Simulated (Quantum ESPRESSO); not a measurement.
## Electric field gradients in K$_{2}$TiCl$_{6}$ (changed cell)

```yaml
crystal:
  lattice:
    - [0.00000, 4.95356, 4.80642]
    - [4.95356, 0.00000, 4.80642]
    - [4.95356, 4.95356, 0.00000]
  atoms:
    - { symbol: K, position: [0.25000, 0.25000, 0.25000] }
    - { symbol: K, position: [0.75000, 0.75000, 0.75000] }
    - { symbol: Ti, position: [0.00000, 0.00000, 0.00000] }
    - { symbol: Cl, position: [0.76208, 0.23792, 0.76208] }
    - { symbol: Cl, position: [0.23792, 0.76208, 0.23792] }
    - { symbol: Cl, position: [0.76208, 0.23792, 0.23792] }
    - { symbol: Cl, position: [0.23792, 0.76208, 0.76208] }
    - { symbol: Cl, position: [0.75653, 0.75653, 0.24347] }
    - { symbol: Cl, position: [0.24347, 0.24347, 0.75653] }
```
The cell was made here from a computed Materials Project entry: strained by -2 % along the cube axis and by +1 % across it, atoms relaxed (PBE without dispersion, pw.x of a modified build of Quantum ESPRESSO, symmetry kept). The parent is K2TiCl6 in Fm-3m; whether this form has been observed was not checked. Stability against distortions was not tested. The run has no spin polarisation.

Principal values are ordered |Vxx| ≤ |Vyy| ≤ |Vzz|, η = (Vxx − Vyy)/Vzz, and C_Q = eQVzz/h is given by its size. Cores are frozen. Against all-electron runs on small test molecules, this scheme's |Vzz| missed by −3 to −9 % on Cl. Ti had no test against all-electron runs.

Quadrupole moments taken as inputs (sizes, barn, from the tables of PySCF and pymatgen): ³⁹K 0.0585, ⁴⁷Ti 0.302, ³⁵Cl 0.0817.

What do the calculations give at each independent site (field gradients by the PAW reconstruction of the field gradient on a scalar-relativistic PBE ground state (Quantum ESPRESSO, JTH datasets), 25 Ha, k-mesh 4×4×4 through Γ)?


```tsv
site	site symmetry	Vzz (10²¹ V/m²)	η_Q	∣C_Q∣ (MHz)
K (atoms 1, 2)	-4m2	under 0.2	–	under 0.27 (³⁹K)
Ti (atom 3)	4/mmm	-0.71	0.00	5.15 (⁴⁷Ti)
Cl1 (atoms 4, 5, 6, 7)	m2m	7.00	0.10	13.8 (³⁵Cl)
Cl2 (atoms 8, 9)	4mm	6.68	0.00	13.2 (³⁵Cl)
```
